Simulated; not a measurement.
HfSO:
```
CELL_PARAMETERS angstrom
      5.68103     0.00000     0.00000
      0.00000     5.68103     0.00000
      0.00000     0.00000     5.68103
ATOMIC_POSITIONS crystal
  Hf 0.67994 0.82006 0.17994
  Hf 0.82006 0.17994 0.67994
  Hf 0.17994 0.67994 0.82006
  Hf 0.32006 0.32006 0.32006
  S  0.91880 0.41880 0.08120
  S  0.58120 0.58120 0.58120
  S  0.41880 0.08120 0.91880
  S  0.08120 0.91880 0.41880
  O  0.40480 0.59520 0.09520
  O  0.09520 0.40480 0.59520
  O  0.90480 0.90480 0.90480
  O  0.59520 0.09520 0.40480
```

Relaxed with r²SCAN.

Question: Give charges and volumes of the independent atoms from Bader basins, plane-wave PAW r²SCAN.

Answer: 

| atom | Bader charge (e) | Bader volume (Å³) |
|---|---|---|
| Hf1 | +2.52 | 11.0 |
| S5 | -1.20 | 22.9 |
| O9 | -1.33 | 11.9 |

Space group P2_13. The workflow started from a Materials Project entry (that database holds measured and hypothetical structures alike); the Crystallography Open Database copy checked does not list it. Its standing as an ambient phase is unchecked. The r²SCAN relaxation kept the symmetry of its start; its stability against distortions is not shown here. The run is not spin-polarised. Spin–orbit coupling is left out wherever it is not named.

Potentials: the earlier of the program's two PAW sets. The files were generated under PBE; for other functionals the program regenerates the frozen cores, and for LDA and PBEsol the local potential too.
